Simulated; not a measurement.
## Formation energy of ThP, relaxed from a CuPt-type start to space group Fm-3m (read at 0.02 Å)

The computed numbers are results of PBEsol, scalar-relativistic (no spin polarisation) in a plane-wave PAW code at 420 eV, 10×10×10 k-mesh, Gaussian smearing of 0.05 eV. The datasets are the program's generated set soft_2.

The start was a prototype's sites filled with these elements; the Crystallography Open Database holds the compound in this structure.

Symmetry: Fm-3m, No. 225, cubic system. Conventional cell: a = 5.801 Å, b = 5.801 Å, c = 5.801 Å, α = 90.00°, β = 90.00°, γ = 90.00°. Th (site symmetry m-3m) has 6 P at 2.90 Å as nearest neighbours. P (site symmetry m-3m) is surrounded by 6 Th at 2.90 Å. (Shells end 15 % past the nearest neighbour.)

The elements were computed in their standard states with the same datasets, cutoff and functional (metals past bismuth relaxed, though not below 94.5 % of their measured volumes, the rest of the way estimated from pressure and bulk modulus). Absolute energies hang on the potentials; compare differences alone.

Energy of the relaxed cell (2 atoms, smearing extrapolated to zero): -13799.293 eV. Elements, in eV/atom: Th -13056.138, P -740.037.

Problem. What is the formation energy?

Solution. [-13799.293 − (1 × -13056.138 + 1 × -740.037)] / 2 = -1.56 eV/atom, or -150 kJ per mole of atoms.

The value is for 0 K, without zero-point energy. A negative value shows stability against the elements alone, not against other compounds or structures.

With 17 valence electrons in the calculation's cell and no magnetic order, the bands, two electrons each, can't all be full or empty: band theory demands a metal. (Only strong correlation, outside this picture, could make a Mott insulator of it.) A formal count (Th⁴⁺, P³⁻) leaves 1 electron a formula unit beyond the anions' closed shells. It goes into the bands above the anion p states, which fits the metal found.

Scalar-relativistic only: spin–orbit splittings of the heavy atoms' levels are missing. Spin polarisation wasn't tried.

Wall times with 2 atoms in the input, where recorded: PBEsol fixed-volume relaxation (4 runs), 3 to 3.3 s each; PBEsol single point, 5.3 s. They ran on 4 threads of Arm Neoverse V1. Launch command: `dft run input.yaml --threads 4 --pin off --max-ram 4096MiB --backend cpu --events-out ev --progress --plain --runs-dir out`. Each time covers all that its run computed. The hosts were shared with other jobs. The program was a development build.
